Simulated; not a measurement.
# SrVHO2: computed property card

SrVHO2:
```xyz
5
Lattice="3.8458 0.0000 0.0000 0.0000 3.8458 0.0000 0.0000 0.0000 3.6316" Properties=species:S:1:pos:R:3 pbc="T T T"
Sr     1.9229     1.9229     1.8158
V      0.0000     0.0000     0.0000
O      1.9229     0.0000     0.0000
O      0.0000     1.9229     0.0000
H      0.0000     0.0000     1.8158
```

Space group P4/mmm (No. 123); conventional cell a = b = 3.846 Å, c = 3.632 Å, α = β = γ = 90.00°.

Method: plane-wave PAW PBEsol. Geometry: relaxed at this level of theory. Other levels are named where they apply.

Cell and energy:

```json
{
 "volume_per_atom": "10.74 Å³",
 "density": "5.30 g/cm³",
 "Formation energy from the elements (no fitted shifts)": "-2.03 eV/atom"
}
```

Electronic structure:

```json
{
  "electronic_character": "metallic (no gap)",
  "Density of states at the Fermi level": "0.41 states/eV per atom (mean over ±0.08 eV)",
  "Gap with spin–orbit coupling": "none (metallic)"
}
```

Magnetism:

```json
{
  "magnetic_order": "non-magnetic (starting moments vanished)"
}
```

Mechanics:

```json
{
 "Bulk modulus (Birch–Murnaghan fit)": "147 GPa",
 "Pressure derivative B′": "4.4"
}
```

Phonons:

```json
{
 "highest_zone_centre_frequency": "1373 cm⁻¹",
 "zone_centre_stability": "no imaginary mode at Γ"
}
```

The start of the workflow was typed in or built on a structure type; neither database checked (COD, Materials Project) lists it. Whether it is the stable phase at ambient conditions was not checked. The PBEsol relaxation kept the symmetry of its start. The workflow began spin-polarised and lost its moments. No Hubbard U is applied. The compound may be a true metal, but semilocal functionals without U, or a wrong spin order, can also close a gap. As this level gives no gap, phonon frequencies hold no LO–TO term and depend on the k-mesh and smearing (Fermi–Dirac, 0.1 eV here). The references are the lowest solids computed at this level, not always the standard phases (solids in place of the gases). Spin–orbit coupling is left out wherever it is not named.

Potentials: the earlier of the program's two PAW sets. The files were generated under PBE; for other functionals the program regenerates the frozen cores, and for LDA and PBEsol the local potential too.
